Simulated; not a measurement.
MoPt2:
Space group Immm (No. 71); a = 2.7285 Å, b = 3.9109 Å, c = 8.2160 Å, α = 90.00°, β = 90.00°, γ = 90.00°

| atom | site | symmetry | x | y | z |
|---|---|---|---|---|---|
| Mo | 2a | mmm | 0.0000 | 0.0000 | 0.0000 |
| Pt | 4i | mm2 | 0.0000 | 0.0000 | 0.3366 |
(The calculation used a cell of 3 atoms; values per cell refer to that cell.)

Relaxed with LDA.

Problem. Decompose the optical modes at the zone centre into irreducible representations, and say which are infrared and Raman allowed.

Solution. Point group mmm: Γ_opt = Ag + B1u + B2g + B2u + B3g + B3u. Infrared: B1u, B2u, B3u. Raman: Ag, B2g, B3g.

Problem. Assign frequencies (DFPT, DFT-LDA with PAW potentials).

Solution. B2g 112, B3u 156, B3g 167, B1u 174, Ag 187, B2u 190 cm⁻¹.

Subscripts of B labels follow the axes of the standard setting.

The workflow started from a Materials Project entry (that database holds measured and hypothetical structures alike); the Crystallography Open Database files this formula in space group No. 71, but the cells were not matched. Its standing as an ambient phase is unchecked. The cell was relaxed with LDA under the symmetry of its start; of distortions, only those at the zone centre were tested. No spin polarisation was allowed. As this level gives no gap, phonon frequencies hold no LO–TO term and depend on the k-mesh and smearing (Fermi–Dirac, 0.1 eV here). Axis ratios of metals converge slowly with the k-mesh, so a and c are less sure than the volume. Spin–orbit coupling is left out wherever it is not named.

Potentials: the later of the program's two PAW sets.
